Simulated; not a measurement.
# LuTl: stable or not

The structure comes from a generated guess, relaxed at this level; another structure or a mixture of phases may lie lower.

Computed with DFT PBE, scalar-relativistic, plane waves, PAW. The final run on the 2-atom cell used 420 eV, a Γ-centred 18×18×12 mesh, 0.10 eV smearing and no spin polarisation.

```xyz
2
Lattice="3.5867 0.0000 0.0000 -1.7934 3.1062 0.0000 0.0000 0.0000 4.9842" Properties=species:S:1:pos:R:3 pbc="T T T"
Lu    0.0000    0.0000    0.0000
Tl    0.0000    2.0708    2.4921
```

Energies over the elements count from the elements' standard structures at the same level, with no fitted energy shifts.

Task: These tests were run: energy against the elements; phonons at Γ. What do they show?

Result:

```tsv
test	result
energy against the elements	−0.13 eV/atom
phonons at Γ	lowest optical mode 54 cm⁻¹
```

It fails none of these tests. Whether a mixture of other phases lies lower isn't tested here. Phonons away from Γ weren't computed.

Spin–orbit coupling, which can matter for Tl, is left out. The cell is a metal run without spin; a magnetic state may lie lower. The run for the phonons used an 18×18×12 k mesh and Fermi–Dirac smearing of 0.15 eV.

Wall-clock times, where recorded: PBE single point (2 atoms), 3.2 s; PBE cell relaxation (2 atoms), 1.8 min; PBE phonon run, 8.7 min. They ran on one thread of Arm Neoverse V2. Each time covers all that its run computed. The hosts were shared with other jobs. The program was a development build.
